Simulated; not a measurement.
Structure optimisation: cadmium, fcc

The calculation used DFT, RPBE, plane waves (420 eV) with PAW, scalar-relativistic. (PAW data from PBE, frozen cores regenerated.)

k-point mesh 12×12×12, Fermi-Dirac smearing 0.1 eV, no spin polarisation. Cell and atoms relax.

Starting structure:

```xyz
1
Lattice="0.0000 2.2099 2.2099 2.2099 0.0000 2.2099 2.2099 2.2099 0.0000" Properties=species:S:1:pos:R:3 pbc="T T T"
Cd    0.0000    0.0000    0.0000
```

**Question.** What cell does the relaxation end in?

**Answer.** Fm-3m with a = 4.606 Å; 24.43 Å³ per atom against 21.59 at the start (13.2 %).

**Question.** How much energy does the relaxation gain?

**Answer.** 42.0 meV per atom.

Cost: the RPBE relaxation behind this took 2.3 s of wall time on 2 threads of AMD EPYC 9R14 (Zen 4). The host was shared with other jobs. The program was a development build.
